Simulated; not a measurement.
A starting guess for TePb:

```xyz
2
Lattice="0.0000 3.5432 3.5432 3.5432 0.0000 3.5432 3.5432 3.5432 0.0000" Properties=species:S:1:pos:R:3 pbc="T T T"
Pb     0.0000     0.0000     0.0000
Te     1.7716     1.7716     1.7716
```

### Question
What pressure does the unnamed program at the PBE level (PAW) find here?

### Answer
3.2 GPa.

### Question
Cell and atoms are relaxed under the start's symmetry. What changes?

### Answer
The volume grows by 11.0 % and the energy changes by -44 meV/atom; space group F-43m. Structure at the end of this first relaxation, on a coarse k-mesh:
```xyz
2
Lattice="0.0000 3.6682 3.6682 3.6682 0.0000 3.6682 3.6682 3.6682 0.0000" Properties=species:S:1:pos:R:3 pbc="T T T"
Pb     0.0000     0.0000     0.0000
Te     1.8341     1.8341     1.8341
```

The start of the workflow was typed in or built on a structure type; neither database checked (COD, Materials Project) lists it. It is not the phase usual at ambient conditions (space group No. 225). The cell was relaxed with PBE under the symmetry of its start; whether a distortion lowers the energy is not shown. Spin–orbit coupling is left out wherever it is not named.

Potentials: the earlier of the program's two PAW sets.
